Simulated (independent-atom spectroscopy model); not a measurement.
X-ray reflectivity of GaAs / GaN

Calculated: specular X-ray reflectivity by Parratt recursion with Névot-Croce roughness and Henke factors; no beam divergence or background; θ is the grazing angle of incidence, not 2θ. Photon energy 8047.8 eV; layers from the top.

```
layer  density (g/cm³)  thickness (nm)  roughness of its top (nm)
 GaAs             4.73            2.03                       0.54
  GaN             6.15       substrate                       0.13
```

(θ (°), log₁₀ R): (0.100, -0.01), (0.150, -0.01), (0.200, -0.02), (0.250, -0.03), (0.300, -0.04), (0.350, -0.52), (0.400, -1.13), (0.450, -1.51), (0.500, -1.82), (0.550, -2.09), (0.600, -2.34), (0.650, -2.57), (0.700, -2.79), (0.750, -3.00), (0.800, -3.21), (0.850, -3.42), (0.900, -3.62), (0.950, -3.82), (1.000, -4.02), (1.050, -4.20), (1.100, -4.36), (1.150, -4.48), (1.200, -4.57), (1.250, -4.62), (1.300, -4.64), (1.350, -4.65), (1.400, -4.65), (1.450, -4.65), (1.500, -4.66), (1.550, -4.67), (1.600, -4.68), (1.650, -4.70), (1.700, -4.73), (1.750, -4.76), (1.800, -4.79), (1.850, -4.83), (1.900, -4.87), (1.950, -4.92), (2.000, -4.97), (2.050, -5.03)

The reflectivity stays below one half from 0.35° on. Away from its ends the grid shows no minima deeper than 0.02 in log₁₀ R, and log₁₀ R is -5.0 at 2.05°.
